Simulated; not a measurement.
V (bcc (W type), Im-3m) at seven volumes, plane-wave PAW LDA, scaled uniformly. One row is withheld.

```csv
V (Å³/atom),P (GPa)
11.397,?
11.773,14.57
12.149,6.76
12.525,-0.01
12.900,-5.89
13.276,-10.97
13.652,-15.37
```

Problem. Fit the shown pressures and predict the withheld one.

Solution. P = (3/2)B₀(x^(7/2) − x^(5/2))[1 + (3/4)(B′ − 4)(x − 1)] with x = (V₀/V)^(2/3). Least squares on the six rows gives V₀ = 12.524 Å³/atom, B₀ = 210 GPa, B′ = 3.78. At V = 11.397, x = 1.0649 and P = 23.66 GPa. The run itself gave 23.59 GPa.

The cell was relaxed with LDA under the symmetry of its start. The workflow began spin-polarised and lost its moments.

Potentials: the earlier of the program's two PAW sets. The files were generated under PBE; for other functionals the program regenerates the frozen cores, and for LDA and PBEsol the local potential too.
